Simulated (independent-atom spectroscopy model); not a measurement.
# Neutron scattering length density of Ca₄IrO₆

Material: Ca₄IrO₆, density 5.159 g/cm³ (from a DFT-relaxed cell). Computed from tabulated neutron scattering lengths and cross sections; absorption goes as the wavelength, and magnetic scattering is left out. The compound holds a resonant absorber, so the scattering length and the 1/v rule are uncertain.

Input settings:

```yaml
task: "neutron"
elements: ["Ca", "Ir", "O"]
counts: [4, 1, 6]
density: 5.159   # g/cm^3
wavelength: 2.36   # A
hydrogen: "none present"
```

Wavelength 2.36 Å.

| Item | Value |
| --- | --- |
| Scattering length density | 4.45 × 10⁻⁶ Å⁻² |
| Critical q | 0.0150 Å⁻¹ |
| Absorption coefficient | 3.88 cm⁻¹ |
| Incoherent coefficient | 0.00139 cm⁻¹ |
| N × coherent cross section (no crystal structure) | 0.351 cm⁻¹ |
| 1/e length, absorption and incoherent | 2.58 mm |
| X-ray scattering length density at Cu Kα (rₑNΣf₁, Henke) | 39.5 × 10⁻⁶ Å⁻² |
